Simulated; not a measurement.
### Question
LaSb (rock salt, space group No. 225) is relaxed with LDA (plane waves, PAW). What lattice parameters of the conventional cell result?

### Answer
a = 6.401 Å.

### Question
Is it a metal or does it have a gap at this level?

### Answer
No gap at this level.

Space group Fm-3m (rock salt). The workflow started from a Materials Project entry (that database holds measured and hypothetical structures alike); the Crystallography Open Database files this formula in space group No. 225, but the cells were not matched. Whether it is the stable phase at ambient conditions was not checked. The LDA relaxation kept the symmetry of its start; of distortions, only those at the zone centre were tested. Spin–orbit coupling is left out wherever it is not named.

Potentials: the later of the program's two PAW sets.
